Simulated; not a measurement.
Input file for the program:

Input:
```yaml
crystal:
  lattice:
    - [-2.0281107199, 2.0281107199, 5.6757049734]
    - [2.0281107199, -2.0281107199, 5.6757049734]
    - [2.0281107199, 2.0281107199, -5.6757049734]
  atoms:
    - { symbol: Sr, position: [0.0, 0.0, 0.0] }
    - { symbol: P, position: [0.3504103986, 0.3504103986, 0.0] }
    - { symbol: P, position: [0.6495896014, 0.6495896014, 0.0] }
    - { symbol: Os, position: [0.75, 0.25, 0.5] }
    - { symbol: Os, position: [0.25, 0.75, 0.5] }
kpoints:
  mp_grid: { grid: [14, 14, 14] }
  band_path:
    path:
      - [[0.0, 0.0, 0.0], [0.0, 0.0, 0.5], [0.25, 0.25, 0.25], [0.0, 0.5, 0.0], [0.0, 0.0, 0.0], [0.5, 0.5, -0.5], [0.2819215304, 0.7180784696, -0.2819215304]]  # Γ-X-P-N-Γ-M-S
      - [[-0.2819215304, 0.2819215304, 0.2819215304], [0.0, 0.0, 0.0]]  # S_0-Γ
      - [[0.0, 0.0, 0.5], [-0.0638430609, 0.0638430609, 0.5]]  # X-R
      - [[0.5, 0.5, -0.0638430609], [0.5, 0.5, -0.5]]  # G-M
    npoints: 12
hamiltonian:
  xc: r2scan
  pseudopotentials: { kind: paw }
scf:
  n_extra_bands: 10
  convergence: { dr2_threshold: 0.0000000001 }
  occupations: { method: gaussian, width: 0.05 }
checkpoint: { write: metal.run }
output:
  forces: true
  stress: true
  eigenvalues: true
  cutoff_correction: 700 eV
  dos:
    e_range: [-15.0, 12.0]
    de: 0.05
    nscf_kmesh: { grid: [22, 22, 22] }
    projected: { site_lists: { cell: [Os, P, Sr] } }
```

Output (shortened):

```
basis.fft_grid_basis auto: the FFT boxes are laid along the combinations [[1, 0, 1], [0, 1, 1], [0, 0, 1]] of the cell's own vectors, 4.056, 4.056 and 6.359 Å …
Pseudopotential: Sr, paw, valence charge 10
Pseudopotential: P, paw, valence charge 5
Pseudopotential: Os, paw, valence charge 16
Functional definition: r2SCAN
Crystal: 5 atoms, lattice volume = 93.382 Å³
Basis set: ecut = 500 eV, 2421 PW (Γ), FFT grids on a1+a3, a2+a3, a3, exchange–correlation on 120×120×192 points (64 copies of the dense FFT grid, shifted against one another)
Bands: 36, of which v1, the nominal top of the filled ones, is band 26 counted from 1 (25 counted from 0)
Symmetry: 16 space group operations
Space group: I4/mmm (ITA 139), of the structure as read, at distance tolerance 4.5e-5 Å
k-points: 244 of 2744
SCF iter   1: F=—  HF=-27872.447488 eV  |F-HF|=—  |Δ(HF+E_count)|=         —  Δρ=1.39e-2  dr2=3.53e-1  dr2_τ=1.46e-1  ethr=1.77e-3  ⟨swp⟩=8.2  Hψ=47618  notcnv=0  defer=177
preconditioner: auto → Kerker (q_TF=auto, 2.475 Å⁻¹)
SCF iter   2: F=—  HF=-27872.490356 eV  |F-HF|=—  |Δ(HF+E_count)|=   4.29e-2  Δρ=4.24e-3  dr2=2.70e-2  dr2_τ=1.29e-2  ethr=6.79e-4  ⟨swp⟩=2.6  Hψ=14119  notcnv=0  defer=1151
SCF iter   3: F=—  HF=-27872.492123 eV  |F-HF|=—  |Δ(HF+E_count)|=   1.77e-3  Δρ=2.24e-3  dr2=9.81e-3  dr2_τ=2.03e-4  ethr=5.18e-5  ⟨swp⟩=1.7  Hψ=8607  notcnv=0  defer=1151
SCF iter   4: F=—  HF=-27872.490672 eV  |F-HF|=—  |Δ(HF+E_count)|=   1.45e-3  Δρ=7.08e-4  dr2=4.85e-4  dr2_τ=2.41e-5  ethr=1.89e-5  ⟨swp⟩=2.0  Hψ=11332  notcnv=0  defer=1151
SCF iter   5: F=—  HF=-27872.490707 eV  |F-HF|=—  |Δ(HF+E_count)|=   3.49e-5  Δρ=2.29e-4  dr2=1.25e-4  dr2_τ=1.04e-5  ethr=9.32e-7  ⟨swp⟩=2.0  Hψ=11441  notcnv=0  defer=1151
SCF iter   6: F=—  HF=-27872.490693 eV  |F-HF|=—  |Δ(HF+E_count)|=   1.36e-5  Δρ=4.76e-5  dr2=2.92e-6  dr2_τ=1.70e-7  ethr=2.40e-7  ⟨swp⟩=2.0  Hψ=10359  notcnv=0  defer=1151
SCF iter   7: F=—  HF=-27872.490690 eV  |F-HF|=—  |Δ(HF+E_count)|=   3.74e-6  Δρ=9.83e-6  dr2=1.14e-7  dr2_τ=2.50e-8  ethr=5.61e-9  ⟨swp⟩=2.1  Hψ=13047  notcnv=0  defer=1151
SCF iter   8: F=—  HF=-27872.490690 eV  |F-HF|=—  |Δ(HF+E_count)|=   3.21e-8  Δρ=2.90e-6  dr2=1.53e-8  dr2_τ=6.18e-10  ethr=2.19e-10  ⟨swp⟩=2.4  Hψ=12764  notcnv=0  defer=1151
SCF iter  11: F=-27872.490690 eV  HF=-27872.490690 eV  |F-HF|=7.28e-12  |Δ(HF+E_count)|=  1.46e-11  Δρ=7.88e-8  dr2=9.99e-12  dr2_τ=5.51e-13  ethr=1.00e-12  ⟨swp⟩=13.1  Hψ=46741  notcnv=0
SCF 1 converged in 11 iterations: F = -27872.490690 eV  dr2 = 9.99e-12
NSCF: frozen V_eff on 112 k-points
NSCF: frozen V_eff on 834 k-points
SCF converged after 11 iterations
Free energy (F): -27872.490690 eV
Harris-Foulkes:  -27872.490690 eV  (|F-HF|=7.28e-12)
Internal energy: -27872.488320 eV  (E = F + TS)
E sigma→0 (E₀):  -27872.489505 eV
Entropy (-TS):   -0.002369 eV (-0.474 meV/atom)
Estimated correction to a cutoff of 700 eV: -0.006653 eV
Fermi energy:    14.168650 eV
--- Per-component energies (eV) ---
  E_band       = -498.329435
  E_kinetic    = 1529.186867
  E_local      = -4443.188308  (includes V_loc(G=0)·N_el)
  E_nonlocal   = 262.854298
  E_hartree    = 1768.551829
  E_xc         = -791.219116
  E_vxc        = -944.110763  (∫ρ·V_xc dr)
  E_paw        = -21946.869939  (= ΣΔE_a)
  E_vpaw       = -493.160071  (= ΣTr[D̂ρ^β])
  E_aug_tail   = -0.000301  (compensation charges beyond the density's cutoff)
  E_vtau       = 52.985356  (kinetic-family band-sum trace: ∫τ·v_τ [+ j·A + Jᵃ·Aᵃ] dr)
  E_ewald      = -4250.705904
  E_core_change = -1.097746  (= ΣΔE_core)
  E_smearing   = -0.002369  (= −TS)
  E_closure    = 0.000000  (closes the sum)
  Σ components = -27872.490690   (vs F -27872.490690, Δ=0.00e0)
  [band-id]    e_kinetic+e_local+e_nonlocal+2·e_hartree+e_vxc+e_vpaw+e_augmentation_tail+e_vtau = -498.329264   (vs E_band -498.329435, Δ=1.71e-4)
--- Forces (eV/Å), atoms counted from 1 ---
  atom   1  Sr     0.00000000     0.00000000     0.00000000
  atom   2  P      0.00000000     0.00000000    -0.00262532
  atom   3  P      0.00000000     0.00000000     0.00262532
  atom   4  Os     0.00000000     0.00000000     0.00000000
  atom   5  Os     0.00000000     0.00000000     0.00000000
  max |Σ_I F_I| component: 1.04e-17 eV/Å
--- Stress (GPa, compression-positive) ---
        0.011385       0.000000       0.000000
        0.000000       0.011385       0.000000
        0.000000       0.000000      -0.001560
  P = ⅓ Tr σ = 0.0071 GPa (0.071 kbar)
--- Band table (eV; the first three rows and the last of 244) ---
  k-point 0: bands = ["-73.5985", "-73.5620", "-32.7678", "-32.7678", "-32.4345", "-32.4345", "-32.3809", "-32.2978", "-22.7937", "-4.2024", "-4.1831", "-4.1831", "0.1925", "2.1030", "7.2081", "8.2366", "8.2366", "8.7184", "8.9308", "10.1508", "10.1508", …
  k-point 1: bands = ["-73.5976", "-73.5629", "-32.7703", "-32.7499", "-32.4540", "-32.4327", "-32.3788", "-32.2998", "-22.7926", "-4.1989", "-4.1970", "-4.1914", "0.2934", "2.1303", "7.2763", "8.1100", "8.3069", "8.7191", "9.0702", "9.9151", "10.2001", …
  k-point 2: bands = ["-73.5951", "-73.5654", "-32.7776", "-32.6996", "-32.5084", "-32.4278", "-32.3728", "-32.3053", "-22.7897", "-4.2324", "-4.2146", "-4.1894", "0.5774", "2.2056", "7.3020", "8.0339", "8.5053", "8.7506", "9.2892", "9.3834", "10.3097", …
  k-point 243: bands = ["-73.5985", "-73.5620", "-32.7678", "-32.7678", "-32.4344", "-32.4344", "-32.3810", "-32.2978", "-22.7928", "-4.2612", "-4.1804", "-4.1804", "0.5685", "1.7580", "7.2246", "8.1731", "8.1731", "8.6146", "8.9393", "10.0992", "10.0992", …
```

Cost: roughly 3 core-minutes on shared cores.

The first step of the workflow began from a Materials Project structure, measured or hypothetical; the Crystallography Open Database copy checked does not list it. Its standing as an ambient phase is unchecked. Symmetry was held in the r²SCAN relaxation; whether a distortion lowers the energy is not shown. No spin polarisation was allowed. Spin–orbit coupling is left out wherever it is not named.

Potentials: the later of the program's two PAW sets.

The program is a plane-wave DFT code.
